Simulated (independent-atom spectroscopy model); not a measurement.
## Electron backscattering and penetration of LaSbAu

Material: LaSbAu, density 9.698 g/cm³ (from a cell in the Crystallography Open Database). Simulated by single-scattering Monte Carlo in a thick homogeneous target (6000 tracks per energy, so values carry statistical noise): Dirac partial-wave elastic cross sections of free atoms and continuous slowing down by the Joy-Luo formula, without straggling or secondary electrons. Tracks are followed down to 3 % of the beam energy or 100 eV, whichever is larger.

Input settings:

```yaml
task: "sem"
elements: ["La", "Sb", "Au"]
counts: [1, 1, 1]
density: 9.698   # g/cm^3
beam_energy: [3, 10, 30]   # keV
tilt: 0   # deg
```

Beam tilt 0° from the normal.

```
beam (keV)  backscatter coefficient  mean exit energy / beam energy  depth holding 99 % of tracks (nm)  median deposition depth (nm)  radius holding 90 % of exits (nm)
         3                     0.42                            0.74                                 64                            18                                 28
        10                     0.44                            0.75                                350                           100                                170
        30                     0.44                            0.76                               2000                           560                               1100
```

Run: 1.5 s of CPU time on 1 thread of Intel(R) Xeon(R) Processor @ 2.60GHz (shared host), peak memory 0.87 GiB.
